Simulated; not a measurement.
A generator proposed this cell of KSn.

```xyz
2
Lattice="1.9946 -2.8508 0.0000 1.9946 2.8508 0.0000 0.0000 0.0000 5.5872" Properties=species:S:1:pos:R:3 pbc="T T T"
K     1.9946    0.0000    2.7936
Sn    0.0000    0.0000    0.0000
```

Theory: DFT PBE, scalar-relativistic, plane waves, PAW. Cutoff 420 eV; k points 6×6×4 on the computed 2-atom cell (Γ-centred); Gaussian smearing, width 0.10 eV; no spin polarisation.

Formation energies are uncorrected and refer to the elements' standard structures at the same level. The references include grey tin.

Question: Estimate its pressure, forces and energy as it stands.

Answer: The pressure is 2.3 GPa (the mean over three directions, positive in compression), the largest force is 0.00 eV/Å (symmetry fixes the atoms), and the energy is +0.08 eV/atom against the elements. The shortest distance is 3.43 Å.

Question: How much does it gain on relaxing, and where does it end?

Answer: Relaxing gains about 0.12 eV/atom (the start's value is from the coarse mesh, so the gain is rough) in 12 ionic steps and ends at −0.04 eV/atom on the finer mesh. The symmetry goes from Cmmm (No. 65) to P4/mmm (No. 123). The end has the CuAu (L1_0) type. The volume per atom grows by 5.1 %, from 31.8 to 33.4 Å³. The shortest distance goes from 3.43 Å (K–Sn) to 3.40 Å (K–K and Sn–Sn). Conventional cell: a = 3.404 Å, c = 5.764 Å. K has 4 K at 3.40 Å and 8 Sn at 3.75 Å; Sn has 4 Sn at 3.40 Å and 8 K at 3.75 Å.

The last run used an 18×18×10 mesh (in the run's order of axes) for its 2-atom cell and Gaussian smearing of 0.10 eV. The relaxation can't lower the symmetry of the start. A structure relaxed within its symmetry needn't be a true minimum. Another cell of KSn relaxed alike, in P6_3/mmc, lies 68 meV/atom lower, so this cell isn't the stable form at this level.

Wall-clock times, where recorded: PBE single point (2 atoms), 2.3 s; PBE cell relaxation (2 runs, 2 to 4 atoms), 1.9 to 6 min each. They ran on one thread of Arm Neoverse V1. Launch command: `dft run input.yaml --threads 1 --pin off --max-ram 2560MiB --backend cpu --events-out ev --progress --plain --runs-dir out`. Each time covers all that its run computed. The hosts were shared, and the program was a development build.
